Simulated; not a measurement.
**What a change of settings does: LaCl**

First run: DFT, r2SCAN, PAW with the program's default frozen-core files, scalar-relativistic.

Command: `dft run input.yaml --threads 1 --pin off --max-ram 3072MiB --backend cpu --events-out ev --progress --plain --runs-dir out` It took 36 s on 1 thread of Arm Neoverse V2, on a shared host, peak memory 0.76 GiB.

```yaml
crystal:
  lattice:
    - [2.0362628785, 1.1756369211, 9.538903978]
    - [-2.0362628785, 1.1756369211, 9.538903978]
    - [0.0, -2.3512738421, 9.538903978]
  atoms:
    - { symbol: La, position: [0.2186278873, 0.2186278873, 0.2186278873] }
    - { symbol: La, position: [0.7813721127, 0.7813721127, 0.7813721127] }
    - { symbol: Cl, position: [0.3871366305, 0.3871366305, 0.3871366305] }
    - { symbol: Cl, position: [0.6128633695, 0.6128633695, 0.6128633695] }
kpoints:
  mp_grid: { grid: [7, 7, 7] }
scf:
  occupations: { method: fermi_dirac, width: 0.02 }
hamiltonian:
  xc: r2scan
  pseudopotentials: { kind: paw }
output:
  forces: true
  stress: true
  eigenvalues: true
  efg: { contact_densities: true }
  populations: true
  write_density: true
  write_potential: true
  elf: true
  volumetric_format: npy
```

The cell comes from a relaxation on PAW files under the same functional, begun from a database entry that needn't be the ground state.

It converges in 9 SCF iterations at a pressure of 0.02 GPa, largest force 0.001 eV/Å, cutoff 500 eV.

A second input differs as follows:

```diff
   occupations: { method: fermi_dirac, width: 0.02 }
+  max_iter: 75
 hamiltonian:
-  xc: r2scan
+  xc: pbe96
   pseudopotentials: { kind: paw }
   populations: true
-  write_density: true
-  write_potential: true
-  elf: true
-  volumetric_format: npy
```

Q: What is wrong with it, and what does the program do?

A: The run is refused before any iteration. The log ends:
```
Error: YAML parse error: error: line 17 column 7: hamiltonian.xc: unknown variant `pbe96`, expected one of `lda`, `lda-pw`, `pw92`, `pbe`, `pbesol`, `rpbe`, `revpbe`, `blyp`, `pbe0`, `revpbe0`, `b3lyp`, `b3lyp5`, `hse06`, `wpbeh`, `hiss`, `lc_wpbe`, `cam_b3lyp`, `hf`, `r2scan`, `r2scanh`, `r2scan0`, `r2scan50`
  --> <input>:17:7
   |
15 |   max_iter: 75
16 | hamiltonian:
17 |   xc: pbe96
   |       ^ hamiltonian.xc: unknown variant `pbe96`, expected one of `lda`, `lda-pw`, `pw92`, `pbe`, `pbesol`, `rpbe`, `revpbe`, `blyp`, `pbe0`, `revpbe0`, `b3lyp`, `b3lyp5`, `hse06`, `wpbeh`, `hiss`, `lc_wpbe`, `cam_b3lyp`, `hf`, `r2scan`, `r2scanh`, `r2scan0`, `r2scan50`
18 |   pseudopotentials: { kind: paw }
19 | output:
   |
```
